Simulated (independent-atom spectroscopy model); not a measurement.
Model calculation of the specular X-ray reflectivity by Parratt recursion with Névot-Croce roughness and Henke factors; no beam divergence or background; θ is the grazing angle of incidence, not 2θ. Photon energy 6930.3 eV (λ = 1.7890 Å).

Task: A film of TiSi₂ lies on GaAs (density 5.32 g/cm³, roughness 0.68 nm). What thickness, density and surface roughness give this curve?

(θ (°), log₁₀ R): (0.100, -0.02), (0.150, -0.03), (0.200, -0.04), (0.250, -0.07), (0.300, -0.11), (0.350, -0.48), (0.400, -1.10), (0.450, -1.28), (0.500, -1.71), (0.550, -2.19), (0.600, -2.30), (0.650, -2.26), (0.700, -2.36), (0.750, -2.61), (0.800, -2.95), (0.850, -3.16), (0.900, -3.11), (0.950, -3.09), (1.000, -3.19), (1.050, -3.43), (1.100, -3.73), (1.150, -3.86), (1.200, -3.79), (1.250, -3.77), (1.300, -3.87), (1.350, -4.09), (1.400, -4.37), (1.450, -4.49), (1.500, -4.42), (1.550, -4.39), (1.600, -4.48), (1.650, -4.69), (1.700, -4.95), (1.750, -5.09), (1.800, -5.03), (1.850, -5.00), (1.900, -5.07), (1.950, -5.26), (2.000, -5.52), (2.050, -5.68)

Result: The curve was made with thickness 16.5 nm, density 3.92 g/cm³ and roughness 0.65 nm. In a fit the fringe spacing fixes the thickness, the fringe contrast the density (the film is lighter than the substrate, whose critical angle can dominate), and the decay at high angle the roughness. Three successive clear minima on this grid, from 1.15° to 1.75°, give λ/(2Δsin θ) ≈ 17 nm without a refraction correction.
